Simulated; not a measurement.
Zr$_{3}$O (R-3c), relaxed with r²SCAN (plane waves, PAW): a = b = 5.657 Å, c = 15.580 Å, α = β = 90.00°, γ = 120.00°.

| Property | Value |
|---|---|
| ΔH_f (eV/atom) | -1.52 |

### Question
The same phase is relaxed and computed with PBE in the same code. What are the cell and these values now?

### Answer
a = b = 5.659 Å, c = 15.630 Å, α = β = 90.00°, γ = 120.00°.

ΔH_f (eV/atom): -1.38

Standing as an ambient phase not checked: Zr3O, R-3c (Zr on 18e, O on 6b). All cells were relaxed under the symmetry of their starts (and spin orders); stability against distortions was not tested throughout. Rows with no word on spin ran without spin polarisation. Scalar-relativistic: spin–orbit coupling is off unless named, which matters more the heavier the elements.

Potentials: the earlier of the program's two PAW sets. The files were generated under PBE; for other functionals the program regenerates the frozen cores, and for LDA and PBEsol the local potential too.

The program is a plane-wave DFT code.

Formation energies count from the lowest solids of the elements computed at the same level, not from gases.
